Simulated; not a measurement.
NbP4Si2:
```yaml
crystal:
  lattice:
    - [3.53381, 0.00000, 0.00000]
    - [-1.76691, 3.06037, 0.00000]
    - [0.00000, 0.00000, 45.00000]
  atoms:
    - { symbol: P, position: [0.33333, 0.66667, 0.39520] }
    - { symbol: Si, position: [0.66667, 0.33333, 0.41728] }
    - { symbol: P, position: [0.66667, 0.33333, 0.46693] }
    - { symbol: Nb, position: [0.00000, 0.00000, 0.50000] }
    - { symbol: P, position: [0.66667, 0.33333, 0.53307] }
    - { symbol: Si, position: [0.66667, 0.33333, 0.58272] }
    - { symbol: P, position: [0.33333, 0.66667, 0.60480] }
```
The layer is periodic in x and y and isolated along z.

Relaxed with PBE.

### Question
All from the unnamed program at the PBE level (PAW), unless another level is named. Give the dynamical stability at Γ.

### Answer
no clearly imaginary mode.

### Question
Predict the highest zone-centre frequency.

### Answer
542 cm⁻¹.

Space group P-6m2 (MA2Z4 (prismatic core, outer Z over the empty site)-type). The layer was typed in or built on a layer type; whether it exists free-standing was not checked. Symmetry was held in the PBE relaxation. The workflow began spin-polarised and lost its moments. The cell computed holds one Nb atom, so no antiferromagnetic order was within reach. As this level gives no gap, phonon frequencies hold no LO–TO term and depend on the k-mesh and smearing (Fermi–Dirac, 0.1 eV here).

Potentials: the later of the program's two PAW sets.
